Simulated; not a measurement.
Formation energies at 0 K from plane-wave PAW PBE, against the elements in the same set-up, with no fitted corrections:

```tsv
phase	ΔH_f (eV/atom)
Hf2Au, MoSi2 or CaC2 type	-0.439
HfAu2, MoSi2 or CaC2 type	-0.570
HfAu, P4/nmm (Hf on 2c, Au on 2c)	-0.546
```

Question: Is HfAu, P4/nmm (Hf on 2c, Au on 2c) stable against these phases and the elements?

Answer: The lowest competing mixture is 0.50 Hf2Au + 0.50 HfAu2 (fractions of atoms) at -0.505 eV/atom, so it lies 42 meV/atom below it and is stable within this set. The full set behind this holds at least three quarters of the ordered compounds of these elements in the selection from the Crystallography Open Database that was checked; others could change the result.

Standing as an ambient phase not checked: HfAu, P4/nmm (Hf on 2c, Au on 2c); Hf2Au, MoSi2 or CaC2 type; HfAu2, MoSi2 or CaC2 type. All cells were relaxed under the symmetry of their starts (and spin orders); stability against distortions was not tested throughout. Rows with no word on spin ran without spin polarisation. Spin–orbit coupling is left out wherever it is not named.

Potentials: the later of the program's two PAW sets.

Formation energies count from the lowest solids of the elements computed at the same level, not from gases.
